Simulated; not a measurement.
In the unnamed program at the r²SCAN level (PAW), CoPtW in the trigonal phase (P3m1; Co on 1a, Pt on 1b, W on 1c) relaxes to a = 2.740 Å, c = 6.548 Å. Co has 12 nearest neighbours from 2.62 Å (cuboctahedral); Pt has 12 nearest neighbours from 2.69 Å (cuboctahedral); W has 12 nearest neighbours from 2.62 Å (cuboctahedral). Against the elements it lies at 0.14 eV/atom, with no fitted shifts.

Electronic character: metallic (no gap). The magnetic state found is ferromagnetic. The net moment is 0.50 μB per atom.

Bader charges are Co +0.06, Pt -0.52, W +0.46 e.

The start of the workflow was typed in or built on a structure type; neither database checked (COD, Materials Project) lists it. Its standing as an ambient phase is unchecked. The cell was relaxed with r²SCAN under the symmetry of its start; whether a distortion lowers the energy is not shown. The final state is ferromagnetic, the only order run, not a proven ground state. Other orbital occupations within this spin state were not tried. For itinerant 3d metals, meta-GGAs of the SCAN family and hybrids are commonly reported to give too large moments. Axis ratios of metals converge slowly with the k-mesh, so a and c are less sure than the volume. The references are the lowest solids computed at this level, not always the standard phases. Scalar-relativistic: spin–orbit coupling is off unless named, which matters more the heavier the elements.

Potentials: the earlier of the program's two PAW sets.
